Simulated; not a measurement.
Values for one crystal, relaxed and computed with plane-wave PAW PBEsol; other levels are named.

* **Volume per atom**: 10.33 Å³
* **Electronic character**: metallic (no gap)
* **Pressure derivative B′**: 4.8
* **Young's modulus**: 255 GPa
* **Mechanical stability**: stable (all eigenvalues of C positive)
* **Density of states at the Fermi level**: 3.9 states/eV per atom (mean over ±0.08 eV)
* **Bulk modulus (Birch–Murnaghan fit)**: 234 GPa

Task: Which compound is it?
A) Ni, fcc (Cu type)
B) Pd, fcc (Cu type)
C) Au, fcc (Cu type)
D) W, fcc (Cu type)

Result: A, Ni, fcc (Cu type)

Space group Fm-3m (fcc (Cu type)). The PBEsol relaxation kept the symmetry of its start. The workflow began spin-polarised and lost its moments. Textbook magnetic order: ferromagnetic. On the denser mesh and wider smearing of the elastic run this cell carries a stress of 0.6 GPa.

Potentials: the earlier of the program's two PAW sets. The files were generated under PBE; for other functionals the program regenerates the frozen cores, and for LDA and PBEsol the local potential too.
